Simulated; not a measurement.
**SrTaO2: competing structures**

Computed with DFT PBE, scalar-relativistic, plane waves, PAW. All cells share a 420 eV cutoff and Γ-centred k meshes spaced at most about 0.3 Å⁻¹ (about 0.25 or finer for metals, 2π included). No spin polarisation.

Energies over the elements count from the elements' standard structures at the same level (O₂ as a molecule), with no fitted energy shifts.

Temperature and zero-point effects are left out. Larger cells and other orderings weren't all tried, so the list isn't exhaustive. These runs have no spin–orbit coupling, which can matter for Ta. In P4/mmm at 14.8 Å³/atom an odd number of electrons in the primitive cell allows no gap without spin; a larger cell or a magnetic state could open one. A magnetic state wasn't ruled out in cells without spin, among them P4/mmm at 14.8 Å³/atom.

Invented guesses were relaxed alike, and ends that match in structure were merged. ΔE counts from the first row. Coordination counts O atoms around Sr and Ta (those within 1.25 times the shortest such distance or 1.15 times the sum of covalent radii, 1.27 where that leaves under three; a plus sign parts nearer from farther groups; a slash parts the counts of unlike sites). The ends were matched against large subsets of the Crystallography Open Database and the Materials Project, so a missing match doesn't prove that a structure is unreported.

```tsv
#	reached from	type and space group	atoms	Å³/atom	coordination	ΔE (meV/atom)	gap on mesh (eV)	in databases
1	a cell proposed by chemical analogy	P4/nmm (No. 129)	16	15.6	Sr 8/1+8, Ta 1/6	0	0.00	no match
2	random cell	P4/mmm (No. 123)	4	14.8	Sr 8, Ta 4	42	0.00	no match
3	a cell proposed by chemical analogy	P4/mmm (No. 123)	8	16.4	Sr 8, Ta 2/6	162	0.00	no match
```

The lowest: Space group P4/nmm (No. 129), tetragonal, a = 3.965 Å, c = 15.871 Å. Around Sr on its first site lie 1 O at 2.45 Å, 8 O at 2.72–2.81 Å and 4 Ta at 3.40 Å; Sr on its second site has 8 O at 2.80–2.87 Å, 1 Ta at 3.19 Å and 8 Ta at 3.45–3.56 Å; Ta on its first site is surrounded by 6 O at 1.98–2.10 Å and 8 Sr at 3.40–3.45 Å; Ta on its second site has 1 O at 2.20 Å, 4 Ta at 2.98 Å, 1 Sr at 3.19 Å and 4 Sr at 3.56 Å; around O on a site of symmetry 2mm lie 2 Ta at 1.98 Å, 4 Sr at 2.72–2.87 Å and 8 O at 2.80–2.87 Å; 2 more sites not described. Its energy over the elements is −2.30 eV/atom. It lies below the elements, which doesn't yet make it stable against other compounds or structures. An observed structure of this formula, if there is one, may be missing.

```xyz
16
Lattice="3.9655 0.0000 0.0000 0.0000 3.9655 0.0000 0.0000 0.0000 15.8711" Properties=species:S:1:pos:R:3 pbc="T T T"
Sr    1.9827    0.0000    9.2479
Sr    1.9827    0.0000   13.1803
Sr    0.0000    1.9827    6.6231
Sr    0.0000    1.9827    2.6908
Ta    0.0000    1.9827   11.1742
Ta    0.0000    1.9827   15.3693
Ta    1.9827    0.0000    4.6969
Ta    1.9827    0.0000    0.5018
O     1.9827    1.9827   11.1040
O     0.0000    0.0000   11.1040
O     0.0000    1.9827   13.1742
O     0.0000    1.9827    9.0771
O     1.9827    1.9827    4.7670
O     0.0000    0.0000    4.7670
O     1.9827    0.0000    2.6968
O     1.9827    0.0000    6.7940
```

The second: Space group P4/mmm (No. 123), tetragonal, a = 4.106 Å, c = 3.504 Å. Around Sr lie 8 O at 2.70 Å and 8 Ta at 3.39 Å; Ta is surrounded by 4 O at 2.05 Å and 8 Sr at 3.39 Å; O is surrounded by 2 Ta at 2.05 Å and 4 Sr at 2.70 Å. Counting O atoms around Sr and Ta, the first has Sr 8/1+8, Ta 1/6 and the second has Sr 8, Ta 4. Cells relaxed within their symmetry can be saddle points. Some structure types and database cells were kept out of the candidates from the start, so a known form may be missing.
